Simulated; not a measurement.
A run. Input:

Input:
```yaml
crystal:
  lattice:
    - [2.6985389968, 0.0, 0.0]
    - [-1.3492694984, 2.3370033243, 0.0]
    - [0.0, 0.0, 4.257316255]
  atoms:
    - { symbol: Ru, position: [0.3333333333, 0.6666666667, 0.75] }
    - { symbol: Ru, position: [0.6666666667, 0.3333333333, 0.25] }
kpoints:
  mp_grid: { grid: [17, 17, 10] }
  band_path:
    path:
      - [[0.0, 0.0, 0.0], [0.5, 0.0, 0.0], [0.3333333333, 0.3333333333, 0.0], [0.0, 0.0, 0.0], [0.0, 0.0, 0.5], [0.5, 0.0, 0.5], [0.3333333333, 0.3333333333, 0.5], [0.0, 0.0, 0.5]]  # Γ-M-K-Γ-A-L-H-A
      - [[0.5, 0.0, 0.5], [0.5, 0.0, 0.0]]  # L-M
      - [[0.3333333333, 0.3333333333, 0.5], [0.3333333333, 0.3333333333, 0.0]]  # H-K
    npoints: 12
hamiltonian:
  xc: r2scan
  dispersion: d4
  pseudopotentials: { kind: paw }
scf:
  n_extra_bands: 8
  convergence: { dr2_threshold: 0.0000000001 }
  occupations: { method: gaussian, width: 0.1 }
checkpoint: { write: metal.run }
output:
  forces: true
  stress: true
  eigenvalues: true
  cutoff_correction: 700 eV
  dos:
    e_range: [-15.0, 12.0]
    de: 0.05
    nscf_kmesh: { grid: [26, 26, 15] }
    projected: { site_lists: { cell: [Ru] } }
```

Output (shortened):

```
Pseudopotential: Ru, paw, valence charge 16
Functional definition: r2SCAN
Crystal: 2 atoms, lattice volume = 26.849 Å³
Basis set: ecut = 500 eV, 687 PW (Γ), exchange–correlation on 80×80×128 points (64 copies of the dense FFT grid, shifted against one another)
Bands: 24, of which v1, the nominal top of the filled ones, is band 16 counted from 1 (15 counted from 0)
Symmetry: 24 space group operations
Space group: P63/mmc (ITA 194), of the structure as read, at distance tolerance 3.0e-5 Å
k-points: 198 of 2890
SCF iter   1: F=—  HF=-11781.738639 eV  |F-HF|=—  |Δ(HF+E_count)|=         —  Δρ=1.12e-2  dr2=1.09e-2  dr2_τ=1.45e-2  ethr=1.77e-3  ⟨swp⟩=5.0  Hψ=22355  notcnv=0  defer=31
preconditioner: auto → none
SCF iter   2: F=—  HF=-11781.759102 eV  |F-HF|=—  |Δ(HF+E_count)|=   2.05e-2  Δρ=6.06e-3  dr2=2.45e-3  dr2_τ=1.94e-4  ethr=3.39e-5  ⟨swp⟩=2.0  Hψ=10186  notcnv=0  defer=555
SCF iter   3: F=—  HF=-11781.762179 eV  |F-HF|=—  |Δ(HF+E_count)|=   3.08e-3  Δρ=1.25e-3  dr2=2.11e-4  dr2_τ=3.76e-5  ethr=7.65e-6  ⟨swp⟩=2.0  Hψ=5737  notcnv=0  defer=555
SCF iter   4: F=—  HF=-11781.762350 eV  |F-HF|=—  |Δ(HF+E_count)|=   1.71e-4  Δρ=2.66e-4  dr2=8.47e-6  dr2_τ=1.59e-6  ethr=6.60e-7  ⟨swp⟩=2.2  Hψ=6858  notcnv=0  defer=555
SCF iter   5: F=—  HF=-11781.762382 eV  |F-HF|=—  |Δ(HF+E_count)|=   3.26e-5  Δρ=7.24e-5  dr2=4.37e-7  dr2_τ=2.20e-7  ethr=2.65e-8  ⟨swp⟩=2.0  Hψ=7260  notcnv=0  defer=555
SCF iter   6: F=—  HF=-11781.762382 eV  |F-HF|=—  |Δ(HF+E_count)|=   5.80e-7  Δρ=1.56e-5  dr2=2.43e-8  dr2_τ=7.26e-9  ethr=1.37e-9  ⟨swp⟩=2.1  Hψ=7036  notcnv=0  defer=555
SCF iter   7: F=—  HF=-11781.762382 eV  |F-HF|=—  |Δ(HF+E_count)|=   2.06e-8  Δρ=3.32e-6  dr2=9.52e-10  dr2_τ=1.73e-10  ethr=7.61e-11  ⟨swp⟩=2.7  Hψ=7527  notcnv=0  defer=555
SCF iter   8: F=-11781.762382 eV  HF=-11781.762382 eV  |F-HF|=2.91e-11  |Δ(HF+E_count)|=   2.65e-9  Δρ=4.24e-7  dr2=2.21e-11  dr2_τ=5.02e-12  ethr=1.00e-12  ⟨swp⟩=9.2  Hψ=22534  notcnv=0
SCF 1 converged in 8 iterations: F = -11781.762382 eV  dr2 = 2.21e-11
NSCF: frozen V_eff on 111 k-points
NSCF: frozen V_eff on 560 k-points
SCF converged after 8 iterations
Free energy (F): -11781.762382 eV
Harris-Foulkes:  -11781.762382 eV  (|F-HF|=2.91e-11)
Internal energy: -11781.751175 eV  (E = F + TS)
E sigma→0 (E₀):  -11781.756778 eV
Entropy (-TS):   -0.011207 eV (-5.603 meV/atom)
Estimated correction to a cutoff of 700 eV: -0.004234 eV
Fermi energy:    23.737285 eV
--- Per-component energies (eV) ---
  E_band       = -128.912754
  E_kinetic    = 1029.034844
  E_local      = -2489.754615  (includes V_loc(G=0)·N_el)
  E_nonlocal   = 685.599038
  E_hartree    = 799.822561
  E_xc         = -368.828293
  E_vxc        = -534.358759  (∫ρ·V_xc dr)
  E_paw        = -6957.730196  (= ΣΔE_a)
  E_vpaw       = -456.675427  (= ΣTr[D̂ρ^β])
  E_aug_tail   = 0.000197  (compensation charges beyond the density's cutoff)
  E_vtau       = 37.596696  (kinetic-family band-sum trace: ∫τ·v_τ [+ j·A + Jᵃ·Aᵃ] dr)
  E_ewald      = -4478.918794
  E_disp       = -0.354006  (pairwise vdW)
  E_core_change = -0.621911  (= ΣΔE_core)
  E_smearing   = -0.011207  (= −TS)
  E_closure    = 0.000000  (closes the sum)
  Σ components = -11781.762382   (vs F -11781.762382, Δ=0.00e0)
  [band-id]    e_kinetic+e_local+e_nonlocal+2·e_hartree+e_vxc+e_vpaw+e_augmentation_tail+e_vtau = -128.912903   (vs E_band -128.912754, Δ=-1.50e-4)
--- Forces (eV/Å), atoms counted from 1 ---
  atom   1  Ru     0.00000000     0.00000000     0.00000000
  atom   2  Ru     0.00000000     0.00000000     0.00000000
  max |Σ_I F_I| component: 9.25e-18 eV/Å
--- Stress (GPa, compression-positive) ---
       -0.005901       0.000000       0.000000
        0.000000      -0.005901       0.000000
        0.000000       0.000000      -0.005376
  P = ⅓ Tr σ = -0.0057 GPa (-0.057 kbar)
--- Band table (eV; the first three rows and the last of 198) ---
  k-point 0: bands = ["-51.6515", "-51.4145", "-21.4079", "-20.3753", "-20.3753", "-20.1840", "-20.1840", "-20.1268", "15.3253", "17.1459", "20.9655", "20.9655", "21.1874", "21.6861", "21.6861", "22.2042", "22.2042", "24.9653", "24.9653", "25.1218", …
  k-point 1: bands = ["-51.6458", "-51.4204", "-21.3779", "-20.3707", "-20.3707", "-20.1887", "-20.1887", "-20.1598", "15.4450", "17.1873", "20.8884", "20.8884", "21.1268", "21.6142", "21.6142", "22.3758", "22.3758", "24.7245", "24.9736", "24.9736", …
  k-point 2: bands = ["-51.6292", "-51.4375", "-21.2909", "-20.3572", "-20.3572", "-20.2551", "-20.2024", "-20.2024", "15.7896", "17.2991", "20.7545", "20.7545", "20.9653", "21.4272", "21.4272", "22.7835", "22.7835", "23.7556", "24.9659", "24.9659", …
  k-point 197: bands = ["-51.3991", "-51.3991", "-21.1497", "-21.1497", "-20.8345", "-20.8345", "-20.3478", "-20.3478", "18.6382", "18.6382", "19.4293", "19.4293", "20.8180", "20.8180", "22.4834", "22.4834", "25.0397", "25.0397", "32.2802", "32.2802", …
```

Cost: very roughly 40 core-seconds on shared cores.

Space group P6_3/mmc (hcp (Mg type)). The r²SCAN+D4 relaxation kept the symmetry of its start. No spin polarisation was allowed. The pairwise dispersion correction was not fitted to metals. Scalar-relativistic: spin–orbit coupling is off unless named, which matters more the heavier the elements.

Potentials: the later of the program's two PAW sets.

The program is a plane-wave DFT code.
